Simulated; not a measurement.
Cs2KMnF6 in space group I4/mmm (No. 139; Pearson symbol tI20) under volume change, the unnamed program at the r²SCAN level (PAW), shape and atoms relaxed at each volume.

```
V (Å³/atom)  E − E(relaxed) (meV/atom)  P (GPa)  gap on the k-mesh (eV)
-----------  -------------------------  -------  ----------------------
16.786                            22.5     4.82                    1.10
17.340                             9.3     2.88                    1.13
17.893                             2.2     1.30                    1.17
18.446                             0.0     0.00                    1.19
19.000                             1.9    -1.06                    1.22
19.553                             7.1    -1.93                    1.26
20.107                            15.0    -2.62                    1.29
```

Task: What does a third-order Birch–Murnaghan fit give for V₀, B₀ and B′?

Result: V₀ = 18.45 Å³/atom, B₀ = 39.0 GPa, B′ = 5.7.

Task: How does the gap respond to pressure near equilibrium?

Result: dE_g/d ln V ≈ 1.0 eV, so dE_g/dP = −(dE_g/d ln V)/B₀ ≈ -26 meV/GPa (for the gap sampled on this mesh).

The first step of the workflow began from a Materials Project structure, measured or hypothetical; the Crystallography Open Database copy checked does not list it. COD files the formula under space group No. 225, so this cell is another polymorph or a model. Its standing as an ambient phase is unchecked. The r²SCAN relaxation kept the symmetry of its start; whether a distortion lowers the energy is not shown. Magnetic state: ferromagnetic, the only order run, not a proven ground state. The cell computed holds one magnetic atom, so no antiferromagnetic order was within reach. Other orbital occupations within this spin state were not tried. No Hubbard U is applied. Spin–orbit coupling is left out wherever it is not named.

Potentials: the later of the program's two PAW sets.
